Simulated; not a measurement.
# In3F and its competing phases

Theory: DFT PBE, scalar-relativistic, plane waves, PAW. All cells share a 420 eV cutoff and Γ-centred k meshes spaced at most about 0.3 Å⁻¹ (about 0.25 or finer for metals, 2π included). No spin polarisation.

Energies over the elements count from the elements' standard structures at the same level (F₂ as a molecule), with no fitted energy shifts.

All energies are static (0 K, no zero-point motion).

The competitors are the elements and 1 reference phase of this chemical system (from databases or known types: InF3), relaxed at the same level; other known phases may be missing.

The candidate was reached from: ScF3 type (R-3c).

```yaml
crystal:
  lattice:
    - [3.36791, 1.94447, 4.87548]
    - [-3.36791, 1.94447, 4.87548]
    - [0.00000, -3.88893, 4.87548]
  atoms:
    - { symbol: In, position: [0.54385, 0.25000, 0.95615] }
    - { symbol: In, position: [0.25000, 0.95615, 0.54385] }
    - { symbol: In, position: [0.95615, 0.54385, 0.25000] }
    - { symbol: In, position: [0.45615, 0.75000, 0.04385] }
    - { symbol: In, position: [0.75000, 0.04385, 0.45615] }
    - { symbol: In, position: [0.04385, 0.45615, 0.75000] }
    - { symbol: F, position: [0.50000, 0.50000, 0.50000] }
    - { symbol: F, position: [0.00000, 0.00000, 0.00000] }
```

Task: Into what would it decompose?

Result: Its formation energy is -0.645 eV/atom. The lowest competing mixture at this composition is this:

| phase | space group | source | share of atoms | ΔE_f (eV/atom) |
| --- | --- | --- | --- | --- |
| In | - | element | 0.6667 | -0.0017 |
| InF3 | R-3c (No. 167) | COD | 0.3333 | -2.493 |

The lowest database cell of In (-0.0017) lies slightly below the reference, hence the non-zero entry.

The mixture lies at -0.832 eV/atom, and the candidate lies 187 meV/atom above it (188 meV/atom from unrounded values). The candidate matches no cell in the subsets of the Crystallography Open Database and the Materials Project at hand. It is metastable at best. Whether it is a true minimum wasn't tested by phonons.
